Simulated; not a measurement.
# Calculated electric field gradients for GeP₂O₇

The cell is a computed structure from the Materials Project (it need not be an observed phase), atoms as given.

Space group P-1 (No. 2); a = 4.6692, b = 6.7362, c = 7.7572 Å, α = 91.53°, β = 92.89°, γ = 105.34°.

```
site  Wyckoff  site symmetry       x       y       z
 Ge1       1h             -1  0.5000  0.5000  0.5000
 Ge2       1a             -1  0.0000  0.0000  0.0000
  P3       2i              1  0.8878  0.2540  0.3107
  P5       2i              1  0.4788  0.8606  0.2373
  O7       2i              1  0.2068  0.9350  0.1926
  O9       2i              1  0.1542  0.2950  0.4381
 O11       2i              1  0.6950  0.0332  0.3625
 O13       2i              1  0.3003  0.5956  0.6745
 O15       2i              1  0.6150  0.3288  0.6588
 O17       2i              1  0.0425  0.7667  0.8771
 O19       2i              1  0.3520  0.1672  0.9192
```

One atom of each set is listed.

All values are calculated (DFT, r2SCAN, plane waves and PAW, scalar-relativistic, 500 eV cutoff, Γ-centred 5×4×3 k-points, Fermi–Dirac smearing 0.02 eV), not measured.

Conventions: |V_zz| ≥ |V_yy| ≥ |V_xx|, η = (V_xx − V_yy)/V_zz, C_Q = eQV_zz/h.

⁷³Ge: I = 9/2, Q = -196.0 mb; ¹⁷O: I = 5/2, Q = -25.58 mb. Q values from Pyykkö, Mol. Phys. 116, 1328 (2018).

```json
{"site": "Ge1", "atoms": "1", "first shell": "6 O at 1.86–1.87 Å", "V_zz (10²¹ V/m²)": "1.55", "η": "0.45", "C_Q (MHz)": "-7.35"}
{"site": "Ge2", "atoms": "1", "first shell": "6 O at 1.86–1.88 Å", "V_zz (10²¹ V/m²)": "-1.40", "η": "0.88", "C_Q (MHz)": "6.65"}
{"site": "P3", "atoms": "2", "first shell": "4 O at 1.51–1.60 Å", "V_zz (10²¹ V/m²)": "5.05", "η": "0.25", "C_Q (MHz)": "–"}
{"site": "P5", "atoms": "2", "first shell": "4 O at 1.50–1.59 Å", "V_zz (10²¹ V/m²)": "4.52", "η": "0.20", "C_Q (MHz)": "–"}
{"site": "O7", "atoms": "2", "first shell": "1 P at 1.51 Å, 1 Ge at 1.86 Å, angle 140°", "V_zz (10²¹ V/m²)": "12.31", "η": "0.28", "C_Q (MHz)": "-7.61"}
{"site": "O9", "atoms": "2", "first shell": "1 P at 1.51 Å, 1 Ge at 1.86 Å, angle 140°", "V_zz (10²¹ V/m²)": "12.53", "η": "0.33", "C_Q (MHz)": "-7.75"}
{"site": "O11", "atoms": "2", "first shell": "2 P at 1.59–1.60 Å, angle 127°; also 1 Ge at 3.24 Å", "V_zz (10²¹ V/m²)": "13.20", "η": "0.49", "C_Q (MHz)": "-8.17"}
{"site": "O13", "atoms": "2", "first shell": "1 P at 1.51 Å, 1 Ge at 1.87 Å, angle 136°", "V_zz (10²¹ V/m²)": "12.17", "η": "0.33", "C_Q (MHz)": "-7.53"}
{"site": "O15", "atoms": "2", "first shell": "1 P at 1.50 Å, 1 Ge at 1.86 Å, angle 147°", "V_zz (10²¹ V/m²)": "12.74", "η": "0.18", "C_Q (MHz)": "-7.88"}
{"site": "O17", "atoms": "2", "first shell": "1 P at 1.52 Å, 1 Ge at 1.88 Å, angle 129°", "V_zz (10²¹ V/m²)": "11.63", "η": "0.47", "C_Q (MHz)": "-7.19"}
{"site": "O19", "atoms": "2", "first shell": "1 P at 1.52 Å, 1 Ge at 1.88 Å, angle 131°", "V_zz (10²¹ V/m²)": "11.68", "η": "0.45", "C_Q (MHz)": "-7.22"}
```


P has no stable isotope with a ground-state quadrupole moment in the table, so no C_Q is given.

The largest force is 0.3 eV/Å, so the atoms aren't at the calculated equilibrium and relaxing them would move these values.

The run took 2.3 min of wall time (2.3 min of CPU time) and 1.2 GiB at its peak, on 1 thread of Arm Neoverse V1 (aarch64; 8 cores open to the job, memory cap 2.5 GiB, no GPU), a shared host with a load of 0.4 a core.
